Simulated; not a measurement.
Ca started on a Zn site and Ca started on a Zn site, 9.76 Å apart on the ideal sites in zincblende ZnSe, 64 atoms, charge 0

Method: DFT, PBEsol, PAW, plane waves.

Command:

```sh
dft run in.yaml --threads 4 --pin off --max-ram 42750MiB --runs-dir r --events-out ev --progress --plain --backend cuda --devices 0, --max-vram 37GiB
```

The input less its lattice and atoms:

```yaml
crystal:
  symmetry: { detect: false }
kpoints:
  mp_grid: { grid: [1, 1, 1], shift: [0.25, 0.25, 0.25] }
hamiltonian:
  xc: pbesol
scf:
  occupations: { method: fermi_dirac, width: 0.01 }
relax:
  f_tol: 0.03
  max_steps: 80
  escape_saddle: false
  adjacent_minimum: "off"
output:
  forces: true
  eigenvalues: true
  populations: true
  write_density: true
  write_potential: true
  elf: true
  volumetric_format: npy
```

Start:

```
Ca Zn Se
1.0
    11.26675    0.00000    0.00000
     0.00000   11.26675    0.00000
     0.00000    0.00000   11.26675
Ca Zn Se
2 30 32
Cartesian
  11.2594 11.2326 0.0401
  5.6125 5.5937 5.6466
  0.0220 0.0224 5.6286
  11.2664 5.6531 11.2438
  0.0012 5.6143 5.6580
  5.5961 0.0179 0.0362
  5.5993 11.2204 5.6210
  5.6161 5.6206 11.2568
  2.8385 2.8267 0.0001
  2.8313 2.7958 5.6065
  2.8217 8.4608 0.0472
  2.7943 8.4551 5.6231
  8.4336 2.8034 11.2595
  8.4421 2.8011 5.6318
  8.4443 8.4402 0.0071
  8.4490 8.4445 5.6623
  2.8345 11.2547 2.7983
  2.7989 11.2420 8.4527
  2.8130 5.6355 2.8070
  2.8378 5.6408 8.4657
  8.4659 0.0067 2.8059
  8.4280 11.2605 8.4770
  8.4456 5.5969 2.7934
  8.4285 5.6579 8.4547
  0.0077 2.8180 2.8094
  0.0215 2.8363 8.4440
  0.0307 8.4477 2.7711
  11.2381 8.4530 8.4370
  5.6347 2.8250 2.8110
  5.6578 2.8383 8.4753
  5.6346 8.4552 2.8220
  5.6105 8.4325 8.4578
  1.4102 1.3849 1.4290
  1.4411 1.4284 7.0532
  1.4482 7.0600 1.4027
  1.3959 7.0736 7.0570
  7.0607 1.4350 1.3750
  7.0469 1.4130 7.0319
  7.0709 7.0286 1.3676
  7.0262 7.0585 7.0807
  4.2203 4.2558 1.4126
  4.2183 4.2287 7.0280
  4.2146 9.8389 1.4191
  4.2156 9.8274 7.0187
  9.8547 4.2068 1.4138
  9.8456 4.2611 7.0614
  9.8763 9.8683 1.4051
  9.8933 9.8671 7.0601
  4.2353 1.4133 4.1815
  4.2245 1.4223 9.8695
  4.2433 7.0172 4.2381
  4.2396 6.9958 9.8507
  9.8731 1.4257 4.2211
  9.8692 1.4223 9.8612
  9.8486 7.0537 4.2037
  9.8491 7.0404 9.8386
  1.4131 4.2126 4.2559
  1.4306 4.2169 9.8390
  1.3925 9.8592 4.2718
  1.3933 9.8262 9.8244
  7.0677 4.2187 4.2413
  7.0477 4.2221 9.8485
  7.0402 9.8335 4.2212
  7.0517 9.8576 9.8503
```

Steps:

```json
{"step": "start", "energy less the first (eV)": "0.000", "largest force component (eV/Å)": "2.293"}
{"step": "1", "energy less the first (eV)": "-2.794", "largest force component (eV/Å)": "0.559"}
{"step": "2", "energy less the first (eV)": "-3.213", "largest force component (eV/Å)": "0.080"}
{"step": "3", "energy less the first (eV)": "-3.219", "largest force component (eV/Å)": "0.018"}
```

A structure on the way, about -3.21 eV from the start:

```xyz
64
Lattice="11.2667 0.0000 0.0000 0.0000 11.2667 0.0000 0.0000 0.0000 11.2667" Properties=species:S:1:pos:R:3 pbc="T T T"
Ca   11.2318   11.2308   11.2097
Ca    5.6072    5.6105    5.5968
Zn    0.0025    0.0003    5.6333
Zn    0.0020    5.6346   11.2647
Zn   11.2666    5.6299    5.6309
Zn    5.6312    0.0018    0.0036
Zn    5.6335   11.2620    5.6308
Zn    5.6352    5.6307   11.2659
Zn    2.8612    2.8585    0.0153
Zn    2.7786    2.7679    5.6415
Zn    2.8747    8.4020    0.0110
Zn    2.7691    8.4982    5.6446
Zn    8.4073    2.8672    0.0124
Zn    8.5043    2.7659    5.6428
Zn    8.4057    8.4054    0.0106
Zn    8.5015    8.4926    5.6469
Zn    2.8560    0.0072    2.8605
Zn    2.8744    0.0052    8.4009
Zn    2.7710    5.6361    2.7753
Zn    2.7707    5.6356    8.5016
Zn    8.4082    0.0034    2.8737
Zn    8.4006    0.0029    8.4071
Zn    8.5030    5.6342    2.7737
Zn    8.4952    5.6384    8.4977
Zn    0.0121    2.8587    2.8593
Zn    0.0063    2.8705    8.4038
Zn    0.0078    8.4042    2.8692
Zn    0.0089    8.4031    8.4050
Zn    5.6421    2.7698    2.7729
Zn    5.6422    2.7695    8.5043
Zn    5.6423    8.5017    2.7732
Zn    5.6462    8.4885    8.4923
Se    1.5361    1.5331    1.5384
Se    1.3864    1.3837    7.0515
Se    1.3854    7.0505    1.3835
Se    1.4170    7.0109    7.0158
Se    7.0544    1.3801    1.3855
Se    7.0139    1.4141    7.0144
Se    7.0174    7.0130    1.4183
Se    7.1827    7.1733    7.1777
Se    4.2465    4.2456    1.4215
Se    4.0749    4.0684    7.2071
Se    4.2193    9.8826    1.3894
Se    4.2529    9.8458    7.0186
Se    9.8864    4.2169    1.3869
Se    9.8509    4.2502    7.0187
Se    9.7077    9.7052    1.5748
Se    9.8825    9.8818    7.0565
Se    4.2468    1.4149    4.2423
Se    4.2171    1.3873    9.8833
Se    4.0663    7.2100    4.0672
Se    4.2522    7.0170    9.8487
Se    9.8862    1.3866    4.2181
Se    9.6957    1.5803    9.6979
Se    9.8518    7.0193    4.2480
Se    9.8802    7.0536    9.8796
Se    1.4220    4.2407    4.2470
Se    1.3893    4.2150    9.8843
Se    1.3887    9.8809    4.2193
Se    1.5872    9.6937    9.6990
Se    7.2112    4.0639    4.0715
Se    7.0237    4.2468    9.8531
Se    7.0251    9.8467    4.2518
Se    7.0496    9.8778    9.8827
```

End:

```
Ca Zn Se
1.0
    11.26675    0.00000    0.00000
     0.00000   11.26675    0.00000
     0.00000    0.00000   11.26675
Ca Zn Se
2 30 32
Direct
  0.99733 0.99701 0.99602
  0.49771 0.49792 0.49717
  0.00002 0.99985 0.50019
  0.00007 0.50012 0.99982
  0.00020 0.49962 0.49958
  0.50016 0.99979 0.99990
  0.49992 0.99992 0.49956
  0.50001 0.49966 0.00012
  0.25393 0.25365 0.00145
  0.24623 0.24557 0.50103
  0.25544 0.74552 0.00072
  0.24589 0.75467 0.50082
  0.74605 0.25489 0.00097
  0.75508 0.24561 0.50072
  0.74596 0.74575 0.00114
  0.75445 0.75387 0.50130
  0.25358 0.00078 0.25392
  0.25542 0.00039 0.74576
  0.24573 0.50041 0.24584
  0.24594 0.50009 0.75489
  0.74613 0.00022 0.25506
  0.74553 0.00050 0.74573
  0.75494 0.50018 0.24610
  0.75414 0.50062 0.75434
  0.00124 0.25366 0.25382
  0.00061 0.25495 0.74588
  0.00068 0.74587 0.25486
  0.00105 0.74548 0.74589
  0.50086 0.24552 0.24573
  0.50057 0.24578 0.75497
  0.50063 0.75485 0.24587
  0.50122 0.75365 0.75402
  0.13671 0.13642 0.13677
  0.12262 0.12226 0.62639
  0.12259 0.62606 0.12239
  0.12623 0.62199 0.62236
  0.62638 0.12212 0.12245
  0.62226 0.12598 0.62229
  0.62249 0.62216 0.12633
  0.63775 0.63717 0.63760
  0.37706 0.37677 0.12646
  0.36104 0.36066 0.64015
  0.37431 0.87741 0.12301
  0.37777 0.87391 0.62282
  0.87769 0.37416 0.12303
  0.87431 0.37741 0.62289
  0.86102 0.86071 0.14024
  0.87732 0.87697 0.62672
  0.37687 0.12614 0.37673
  0.37426 0.12292 0.87756
  0.36022 0.64049 0.36021
  0.37764 0.62253 0.87410
  0.87759 0.12284 0.37423
  0.85999 0.14074 0.86006
  0.87433 0.62287 0.37734
  0.87706 0.62640 0.87710
  0.12662 0.37652 0.37698
  0.12309 0.37393 0.87759
  0.12296 0.87723 0.37442
  0.14122 0.85985 0.86022
  0.64043 0.36012 0.36061
  0.62304 0.37721 0.87437
  0.62324 0.87382 0.37754
  0.62650 0.87674 0.87712
```

Self-consistency was reached.

Time: 8.8 s of wall time on one NVIDIA H100 with 4 processor threads, on a host shared with other runs; peak host memory 1.7 GiB.

How much energy did the relaxation gain, and which atom moved most?

3.22 eV in 3 steps, from a start with small random displacements; atom 51 (Se) moved 0.33 Å, the median atom 0.06 Å (drift of the whole cell removed).

The one k point has no symmetry partners, which can distort the end along one axis.
